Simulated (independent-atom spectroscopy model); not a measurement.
X-ray reflectivity of Al / Si

Calculated: specular X-ray reflectivity by Parratt recursion with Névot-Croce roughness and Henke factors; no beam divergence or background; θ is the grazing angle of incidence, not 2θ. Photon energy 17479.3 eV; layers from the top.

```
layer  density (g/cm³)  thickness (nm)  roughness of its top (nm)
   Al             2.49            2.44                       0.81
   Si             2.33       substrate                       0.61
```

```
θ (°)  log₁₀ R
  0.1    -0.02
 0.15    -1.65
  0.2    -2.31
 0.25    -2.80
  0.3    -3.21
 0.35    -3.57
  0.4    -3.91
 0.45    -4.23
  0.5    -4.55
 0.55    -4.87
  0.6    -5.19
 0.65    -5.52
  0.7    -5.86
 0.75    -6.20
  0.8    -6.54
 0.85    -6.88
  0.9    -7.22
 0.95    -7.55
    1    -7.87
 1.05    -8.19
  1.1    -8.52
 1.15    -8.85
```

The reflectivity stays below one half from 0.15° on. Away from its ends the grid shows no minima deeper than 0.02 in log₁₀ R, and log₁₀ R is -8.8 at 1.15°.
